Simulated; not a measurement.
# RaS in the CsCl-type structure

Computed with an electronic-structure code (plane waves, PAW, 600 eV cutoff): PBEsol, scalar-relativistic, no spin polarisation, 8×8×8 k-mesh, Gaussian smearing of 0.05 eV. The datasets are the program's generated set soft_2.

```
Ra S
1.0
     3.87034    0.00000    0.00000
     0.00000    3.87034    0.00000
     0.00000    0.00000    3.87034
Ra S
1 1
Direct
  0.00000 0.00000 0.00000
  0.50000 0.50000 0.50000
```

This is a trial structure: the heavier alkaline earths' oxides and chalcogenides take the rock-salt structure.

Cell and atoms are those of this level's equilibrium.

The cell has space group Pm-3m (read at 0.01 Å). In it the stress is 0.01, 0.01, 0.01, 0.00, 0.00, 0.00 GPa and the largest force component 0.000 eV/Å. Each change below starts from this cell, without further relaxation. Stress is in GPa, positive in compression, in the order xx, yy, zz, yz, xz, xy; energies are counted from the cell above.

Q: What happens when atom 1 (Ra) is moved by 0.12 Å along y?

A: The energy changes by 9.5 meV per cell, and the force on it along the shift is -0.162 eV/Å (−F/u = 1.35 eV/Å²). Stress: 0.19, 0.17, 0.19, 0.00, 0.00, 0.00.
| atom | Fx (eV/Å) | Fy | Fz |
| --- | --- | --- | --- |
| Ra1 | 0.000 | -0.162 | 0.000 |
| S2 | 0.000 | 0.161 | 0.000 |
In a harmonic crystal the energy would rise by −½F·u = ½ × 1.35 × 0.12² eV = 9.7 meV, which matches.

Q: What stress follows from an engineering strain of -2 % in yz, atoms carried along?

A: 0.04, 0.03, 0.03, 0.33, 0.00, 0.00 GPa; the energy changes by 1.2 meV per cell. The gap on the mesh goes from 1.68 eV to 1.67 eV.
The change of the stress over the strain gives a clamped-atom stiffness of about 16.5 GPa for this component.
In a harmonic crystal the energy would rise by V(½Cε² − σ₀ε), with σ₀ the stress of the unstrained cell, = 1.2 meV, which matches.

Kohn–Sham gaps of semilocal functionals lie under measured ones, often by a third or more. These numbers lack spin–orbit coupling.

Cost: 3 timed runs behind this (PBEsol single point; inputs of 2 atoms) needed 2.9 to 3.8 s of wall time each, on 4 threads (processor not recorded). The program was a development build.
